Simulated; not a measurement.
**AcSb in the CsCl-type structure**

The computed numbers are results of r²SCAN, scalar-relativistic (no spin polarisation) in a plane-wave PAW code at 600 eV, 8×8×8 k-mesh, Gaussian smearing of 0.05 eV. The datasets are the program's generated set soft_2.

```cif
data_structure
_symmetry_space_group_name_H-M 'P 1'
_symmetry_Int_Tables_number 1
_cell_length_a 4.1026
_cell_length_b 4.1026
_cell_length_c 4.1026
_cell_angle_alpha 90.000
_cell_angle_beta 90.000
_cell_angle_gamma 90.000
_cell_volume 69.05
loop_
_atom_site_label
_atom_site_type_symbol
_atom_site_fract_x
_atom_site_fract_y
_atom_site_fract_z
_atom_site_occupancy
Ac1 Ac 0.00000 0.00000 0.00000 1
Sb1 Sb 0.50000 0.50000 0.50000 1
```

This is a trial structure made by placing the elements on a prototype's sites, so it needn't be the stable form.

The cell above was scaled in volume, its shape and atoms being fixed by the lattice's symmetry. Energies are counted from the cell above.

Cell and atoms are those of this level's equilibrium.

```tsv
V (Å³/atom)	ΔE (meV/atom)	P (GPa)
33.15	10.1	2.4
33.84	2.4	1.1
34.53	0.0	0.0
35.22	2.3	-1.0
35.91	?	?
36.94	25.7	-3.2
```

Problem. Fill in the withheld row.

Solution. ΔE (meV/atom): 8.8, P (GPa): -2.0.

Problem. What do the points give for the equilibrium volume, the bulk modulus and its pressure derivative (third-order Birch–Murnaghan)?

Solution. V0 = 34.53 Å³/atom, B0 = 55 GPa, B0′ = 4.1.

B0·V0 = 54.6 GPa × 34.53 Å³ = 11.77 eV/atom sets the scale: near the minimum ΔE ≈ ½ B0 V0 x², with x = V/V0 − 1, and a pressure of 0.5 GPa squeezes the volume by about 1 %. At the ends of the curve: x = −4.0 % predicts 9.4 meV/atom and the run gives 10.1; x = +7.0 % predicts 28.9 meV/atom and the run gives 25.7. The lopsidedness is anharmonic: atoms resist being pushed together more than being pulled apart.

Scalar-relativistic only: spin–orbit splittings of the heavy atoms' levels are missing. The run is a metal.

Timing: 6 of the runs behind this (r2SCAN single point; inputs of 2 atoms) needed 7.6 to 29 s of wall time each (median 8 s), on 2 threads of Arm Neoverse V1. Launch command: `dft run input.yaml --threads 2 --pin off --max-ram 3072MiB --backend cpu --events-out ev --progress --plain --runs-dir out`. The hosts were shared, so the times are rough. The program was a development build.
